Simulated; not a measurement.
NaCuO₂:
Space group C2/m (No. 12); a = 6.3879 Å, b = 2.7292 Å, c = 6.0768 Å, α = γ = 90.00°, β = 120.75°

```
atom  site  symmetry       x       y       z
----  ----  --------  ------  ------  ------
Na      2c       2/m  0.5000  0.5000  0.5000
Cu      2a       2/m  0.0000  0.0000  0.0000
O       4i         m  0.0681  0.5000  0.2270
```
(The calculation used a cell of 4 atoms; values per cell refer to that cell.)

Relaxed with r²SCAN. 

**Question.** HSE06 on this cell (PAW) gives a gap of 2.52 eV. What does r²SCAN give?

**Answer.** 0.86 eV.

Cost on shared cores: the r²SCAN run (SCF on a 11×11×6 mesh, then bands and DOS) about 3.0 core-minutes (a rough figure), the HSE06 run (SCF on 8×8×4, then a few points) about 5 core-minutes (a rough figure); the tasks are unlike.

The first step of the workflow began from a Materials Project structure, measured or hypothetical; the Crystallography Open Database files this formula in space group No. 12, but the cells were not matched. Whether it is the stable phase at ambient conditions was not checked. Symmetry was held in the r²SCAN relaxation; of distortions, only those at the zone centre were tested. The run is not spin-polarised. No Hubbard U is applied.

Potentials: the later of the program's two PAW sets.

The program is a plane-wave DFT code.
